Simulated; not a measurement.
Suppose ScGe5O10 takes space group P-4m2 (No. 115), with Sc on 1b; Ge on 4j and 1a; O on 4i, 2g and 4j. The cell of ScGe5O10 is invented: 4-connected net, bridging atoms on its edges, bridges bent, guests in its cages (guest Sc).

Theory: DFT PBE, scalar-relativistic, plane waves, PAW. Cutoff 420 eV, Γ-centred mesh, Gaussian smearing, collinear spin.

Energies over the elements count from the elements' standard structures at the same level (O₂ as a molecule), with no fitted energy shifts.

Task: Which cell and coordinates does it relax to?

Result:

Space group P-4m2 (No. 115). a = 7.477 Å, b = 7.477 Å, c = 6.934 Å, α = 90.00°, β = 90.00°, γ = 90.00°
```csv
atom,site,symmetry,x,y,z
Sc,1b,-4m2,0.5000,0.5000,0.0000
Ge,4j,.m.,0.0000,0.2674,0.6194
Ge,1a,-4m2,0.0000,0.0000,0.0000
O,4i,..2,0.1998,0.1998,0.5000
O,2g,2mm.,0.0000,0.5000,0.6278
O,4j,.m.,0.0000,0.2026,0.8662
```

Sc has 20 O at 4.45–4.70 Å (long contacts); Ge on a site of symmetry m is surrounded by 4 O at 1.74–1.78 Å, 4 Ge at 3.28–3.48 Å, 3 O at 3.89–3.91 Å, 1 Ge at 4.00 Å, 2 O at 4.20 Å, 5 O at 4.32–4.36 Å, 2 O at 4.57 Å, 1 Ge at 4.74 Å and 2 Sc at 4.90 Å; Ge on a site of symmetry -4m2 has 4 O at 1.78 Å; O on a site of symmetry 2 is surrounded by 2 Ge at 1.78 Å, 6 O at 2.84–2.99 Å, 2 Ge at 3.89 Å, 2 Ge at 4.06 Å, 3 O at 4.21–4.23 Å, 2 Ge at 4.33 Å, 4 O at 4.49–4.64 Å and 2 Sc at 4.70 Å; 2 more sites not described. Another local minimum with the same sites may exist.

Task: Where does its energy lie, and is it a metal?

Result: The energy over the elements is −1.20 eV/atom and the gap on the 6×6×6 mesh of the 16-atom cell is 0 eV (a metal). The net moment per atom is 0.14 μB and the moment by site is Sc 1.8 μB. It lies below the elements, which doesn't yet make it stable against other compounds or structures.

The last run used collinear spin and Gaussian smearing of 0.10 eV. Another magnetic order may lie lower. A structure relaxed within its symmetry needn't be a true minimum. Site moments count only spheres around the atoms; the net moment includes the space between them.

Wall-clock times with 16 atoms in the input, where recorded: PBE single point (2 runs), 33 s to 5.1 min each; PBE cell relaxation (3 runs), 3 to 56 min each. They ran on one thread of Arm Neoverse V1. Launch command: `dft run input.yaml --threads 1 --pin off --max-ram 2560MiB --backend cpu --events-out ev --progress --plain --runs-dir out`. This isn't a like-for-like benchmark. The hosts were shared, so the times are rough. The program was a development build.
